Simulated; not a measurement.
# Data sheet: ZrW2 (DFT)

ZrW$_{2}$:
```cif
data_W4Zr2
_chemical_formula_sum 'Zr2 W4'
_space_group_name_H-M_alt 'P 1'
_space_group_IT_number 1
_cell_length_a 5.41231
_cell_length_b 5.41231
_cell_length_c 5.41231
_cell_angle_alpha 60.000
_cell_angle_beta 60.000
_cell_angle_gamma 60.000
loop_
_space_group_symop_operation_xyz
  'x, y, z'
loop_
_atom_site_label
_atom_site_type_symbol
_atom_site_fract_x
_atom_site_fract_y
_atom_site_fract_z
_atom_site_occupancy
Zr1 Zr 0.25000 0.25000 0.25000 1
Zr2 Zr 0.00000 0.00000 0.00000 1
W1 W 0.62500 0.12500 0.62500 1
W2 W 0.62500 0.62500 0.62500 1
W3 W 0.12500 0.62500 0.62500 1
W4 W 0.62500 0.62500 0.12500 1
```

Space group Fd-3m (No. 227), cubic Laves (MgCu2 type); conventional cell a = 7.6542 Å, b = 7.6542 Å, c = 7.6542 Å, α = 90.00°, β = 90.00°, γ = 90.00°.

Method: PBE in a plane-wave PAW code. The cell and atoms are relaxed at this level. Other levels are named where they apply.

### Cell and energy

- Volume per atom = 18.68 Å³
- Density = 13.59 g/cm³
- Formation energy from the elements (no fitted shifts) = -0.15 eV/atom

### Electronic structure

- Electronic character: metallic (no gap)
- Density of states at the Fermi level: 0.44 states/eV per atom (mean over ±0.08 eV)
- Gap with spin–orbit coupling: none (metallic)

### Mechanics

- Bulk modulus (Birch–Murnaghan fit): 213 GPa
- Pressure derivative B′: 4.0
- Elastic constants (relaxed ions, GPa): C11 = 313, C12 = 163, C44 = 95.5
- Mechanical stability: stable (all eigenvalues of C positive)
- Hill bulk and shear moduli: 213 and 86.6 GPa
- Young's modulus: 229 GPa
- Poisson's ratio: 0.32
- Debye temperature from the elastic constants: 317 K

### Phonons

- Highest zone-centre frequency = 255 cm⁻¹
- Zone-centre stability = no imaginary mode at Γ

### Charges

Bader charges: Zr +1.39, W -0.70 e

The workflow started from a Materials Project entry (that database holds measured and hypothetical structures alike); the Crystallography Open Database files this formula in space group No. 227, but the cells were not matched. Its standing as an ambient phase is unchecked. The cell was relaxed with PBE under the symmetry of its start. No spin polarisation was allowed. As this level gives no gap, shear constants depend on the k-mesh and smearing (Fermi–Dirac, 0.1 eV here). As this level gives no gap, phonon frequencies hold no LO–TO term and depend on the k-mesh and smearing (Fermi–Dirac, 0.1 eV here). The references are the lowest solids computed at this level, not always the standard phases. Spin–orbit coupling is left out wherever it is not named.

Potentials: the later of the program's two PAW sets.
